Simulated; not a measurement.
Starting cell, MoSe₂ (2H-MoS2 type, space group P6_3/mmc):

```xyz
6
Lattice="3.3054 0.0000 0.0000 -1.6527 2.8626 0.0000 0.0000 0.0000 13.0957" Properties=species:S:1:pos:R:3 pbc="T T T"
Mo     0.0000     1.9084     3.2739
Mo     1.6527     0.9542     9.8218
Se     0.0000     1.9084     8.1644
Se     1.6527     0.9542     1.6166
Se     1.6527     0.9542     4.9313
Se     0.0000     1.9084    11.4792
```

In each cell atom 1 (Mo, nearest neighbour Se at 2.528 Å; its periodic images, 3.3 Å or more away, move with it) moves by s·(0.000, 0.000, 1.000) (along Cartesian z), the rest being held.

Computed with r2SCAN+rVV10 (plane waves to 500 eV, PAW, scalar-relativistic). k mesh 9×9×2 (Γ-centred), Fermi-Dirac smearing 0.05 eV. The energy includes the smearing's −TS. As the smearing reaches across the gap at some points, energies and forces of such displacements shift with the k mesh and the smearing. F∥ is the force on the atom along that direction. MoSe2 is run without spin polarisation. MoSe2 was relaxed with its symmetry unable to fall. The zero of ΔE is the undisplaced structure.

Q: Give the computed ΔE (eV/cell) and F∥ (eV/Å) at s (Å) = -0.408, -0.102, 0.102, 0.204, 0.306, 0.408.

A: 
```
s (Å)   ΔE (eV/cell)  F∥ (eV/Å)
------  ------------  ---------
-0.408         2.099      8.810
-0.102         0.143      2.796
0.102          0.143     -2.796
0.204          0.568     -5.517
0.306          1.252     -7.739
0.408          2.099     -8.810
```

(A displaced cell: forces are minus the slopes of the energy, force constants its curvatures, and phonons follow from these.)
